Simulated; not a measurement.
Relaxed ZrSiO₄ (zircon type, space group I4_1/amd):

```xyz
12
Lattice="-3.3388 3.3388 3.0120 3.3388 -3.3388 3.0120 3.3388 3.3388 -3.0120" Properties=species:S:1:pos:R:3 pbc="T T T"
O      3.3388     2.1115    -1.0864
O      3.3388     1.2272     2.5924
O      3.3388    -1.2272     2.5924
O      0.0000     1.2272     1.9256
O      1.2272     0.0000     4.0984
O      4.5660     0.0000     0.4196
O      2.1115     0.0000     0.4196
O      2.1115     3.3388     1.0864
Si     0.0000     0.0000     3.0120
Si     3.3388     0.0000     1.5060
Zr     0.0000     3.3388     1.5060
Zr     0.0000     0.0000     0.0000
```

A phonon eigenvector at Γ is frozen into this cell: atom i moves by Q times the vector below, so Q is the largest atomic displacement, in Å. The cell is held.

```json
[
 {"atom": "O1", "x": "1.000", "y": "0.000", "z": "0.000"},
 {"atom": "O2", "x": "-1.000", "y": "0.000", "z": "0.000"},
 {"atom": "O3", "x": "1.000", "y": "0.000", "z": "0.000"},
 {"atom": "O4", "x": "-1.000", "y": "0.000", "z": "0.000"},
 {"atom": "O5", "x": "0.000", "y": "-1.000", "z": "0.000"},
 {"atom": "O6", "x": "0.000", "y": "-1.000", "z": "0.000"},
 {"atom": "O7", "x": "0.000", "y": "1.000", "z": "0.000"},
 {"atom": "O8", "x": "0.000", "y": "1.000", "z": "0.000"}
]
```

Atoms not listed stay in place.

Calculation: PBE (plane waves to 420 eV, PAW, scalar-relativistic). k mesh 6×6×6 (Γ-centred), Fermi-Dirac smearing 0.05 eV. The energy includes the smearing's −TS. Stress and pressure are positive under compression. The PAW data are the program's earlier set. ZrSiO4 is run without spin polarisation. ZrSiO4 was relaxed with its symmetry unable to fall. The zero of ΔE is the undisplaced structure.

| Q (Å) | ΔE (meV/cell) | −dE/dQ from forces (eV/Å) | P (GPa) |
|---|---|---|---|
| -0.100 | … | 3.088 | -0.58 |
| -0.083 | … | 2.559 | -0.40 |
| -0.067 | … | 2.038 | -0.26 |
| -0.050 | … | 1.523 | -0.15 |
| -0.033 | 16.9 | 1.013 | -0.06 |
| -0.017 | 4.2 | 0.506 | -0.02 |
| 0.000 | 0.0 | 0.000 | 0.00 |
| 0.017 | 4.2 | -0.506 | -0.02 |
| 0.033 | 16.9 | -1.013 | -0.06 |
| 0.050 | … | -1.523 | -0.15 |
| 0.067 | … | -2.038 | -0.26 |
| 0.083 | … | -2.559 | -0.40 |
| 0.100 | … | -3.088 | -0.58 |

**Question.** Complete the blanks.

**Answer.** 
- -0.100, ΔE (meV/cell): 153.0
- -0.083, ΔE (meV/cell): 106.0
- -0.067, ΔE (meV/cell): 67.7
- -0.050, ΔE (meV/cell): 38.0
- 0.050, ΔE (meV/cell): 38.0
- 0.067, ΔE (meV/cell): 67.7
- 0.083, ΔE (meV/cell): 106.0
- 0.100, ΔE (meV/cell): 153.0

(For displaced atoms, the force is minus the slope of the energy, and its curvature is a force constant, which sets phonon frequencies.)
